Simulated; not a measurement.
CdGaInO₄:
```xyz
7
Lattice="3.4009 0.0000 0.0000 -1.7004 2.9453 0.0000 0.0000 0.0000 41.0000" Properties=species:S:1:pos:R:3 pbc="T T F"
O      0.0000     0.0000    24.2602
Ga     0.0000     1.9635    17.1973
O      0.0000     1.9635    19.0599
Cd     1.7004     0.9818    23.6872
O      1.7004     0.9818    21.2049
In     0.0000     0.0000    20.2936
O      0.0000     0.0000    16.7398
```
Free-standing layer in the xy plane with vacuum along z and no interaction between images.

Relaxed with PBE. Special points in fractions of this cell's reciprocal vectors: Γ (0.000, 0.000, 0.000); M (0.500, 0.000, 0.000); K (0.333, 0.333, 0.000).

Question: List the band energies nearest the Fermi level at these points for the unnamed program at the PBE with spin–orbit coupling level (PAW).

Answer: In eV from the Fermi level; about four levels below and three above (degenerate sets whole), none deeper than 8.9 eV; … stands for higher levels left out; points with the same levels are listed once.

| k | below | above |
|---|---|---|
| Γ | -1.85 -1.85 -0.88 -0.88 | 0.27 0.27 0.34 0.34 |
| M | -1.16 -1.16 -0.82 -0.82 | 2.07 2.07 3.42 3.42 |
| K | -2.19 -2.19 -0.77 -0.77 | 3.54 3.56 … |

Space group P3m1 (InGaZnO4 single slab-type). The layer was typed in or built on a layer type; whether it exists free-standing was not checked. The cell was relaxed with PBE under the symmetry of its start; whether a distortion lowers the energy is not shown.

Potentials: the later of the program's two PAW sets.
